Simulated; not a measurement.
Formation energies at 0 K from the unnamed program at the r²SCAN level (PAW), against the elements in the same set-up, with no fitted corrections:

| phase | ΔH_f (eV/atom) |
|---|---|
| SrPd, Cmcm (Sr on 4c, Pd on 4c) | -0.614 |
| SrPd2, cubic Laves (MgCu2 type) | -0.670 |
| SrPd5, P6/mmm (Sr on 1a, Pd on 2c, Pd on 3g) | -0.393 |

### Question
Is SrPd5, P6/mmm (Sr on 1a, Pd on 2c, Pd on 3g) stable against these phases and the elements?

### Answer
The lowest competing mixture is 0.50 SrPd2 + 0.50 Pd (fractions of atoms) at -0.335 eV/atom, so it lies 57 meV/atom below it and is stable within this set. The full set behind this holds at least three quarters of the ordered compounds of these elements in the selection from the Crystallography Open Database that was checked; others could change the result.

Standing as an ambient phase not checked: SrPd5, P6/mmm (Sr on 1a, Pd on 2c, Pd on 3g); SrPd, Cmcm (Sr on 4c, Pd on 4c); SrPd2, cubic Laves (MgCu2 type). All cells were relaxed under the symmetry of their starts (and spin orders); stability against distortions was not tested throughout. Rows with no word on spin ran without spin polarisation. Scalar-relativistic: spin–orbit coupling is off unless named, which matters more the heavier the elements.

Potentials: the later of the program's two PAW sets.

Formation energies count from the lowest solids of the elements computed at the same level, not from gases.
